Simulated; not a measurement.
A starting guess for CoPdO$_{2}$:

```xyz
4
Lattice="1.5265 0.8813 5.7560 -1.5265 0.8813 5.7560 0.0000 -1.7627 5.7560" Properties=species:S:1:pos:R:3 pbc="T T T"
Pd     0.0000     0.0000     0.0000
Co     0.0000     0.0000     8.6340
O      0.0000     0.0000     1.8408
O      0.0000     0.0000    15.4272
```
Starting moments (μB, in the order of the atoms Pd Co O O): 0.0 3.0 0.0 0.0.

**Question.** What pressure and largest force component does PBEsol (plane waves, PAW) find here?

**Answer.** -13.7 GPa and 4.19 eV/Å.

**Question.** Cell and atoms are relaxed under the start's symmetry. What changes?

**Answer.** The volume shrinks by 13.2 % and the energy changes by -303 meV/atom; space group R-3m. Structure at the end of this first relaxation, on a 9×9×9 k-mesh:
```xyz
4
Lattice="1.4072 0.8125 5.8801 -1.4072 0.8125 5.8801 0.0000 -1.6249 5.8801" Properties=species:S:1:pos:R:3 pbc="T T T"
Pd     0.0000     0.0000     0.0000
Co     0.0000     0.0000     8.8202
O      0.0000     0.0000     1.9856
O      0.0000     0.0000    15.6547
```

The cell was relaxed with PBEsol under the symmetry of its start. The workflow began spin-polarised and lost its moments.

Potentials: the later of the program's two PAW sets.
